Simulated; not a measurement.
BaSe (rock salt, space group No. 225), the unnamed program at the LDA level (PAW): ε∞ = 5.64, cell volume 68.04 Å³. Infrared-active transverse modes:

| ω_TO (cm⁻¹) | oscillator strength S_xx (e²/amu) |
|---|---|
| 111.4 | 0.1352 |

**Question.** Compute the static dielectric constant.

**Answer.** Each mode adds (4.921e7/V) S/ω²: 7.88. So ε0 = 13.5.

**Question.** What LO frequency does the Lyddane–Sachs–Teller relation give?

**Answer.** ω_LO = ω_TO √(ε0/ε∞) = 172 cm⁻¹.

Space group Fm-3m (rock salt). The cell was relaxed with LDA under the symmetry of its start; phonons on a q-mesh show no instability. Spin–orbit coupling is left out wherever it is not named.

Potentials: the later of the program's two PAW sets.
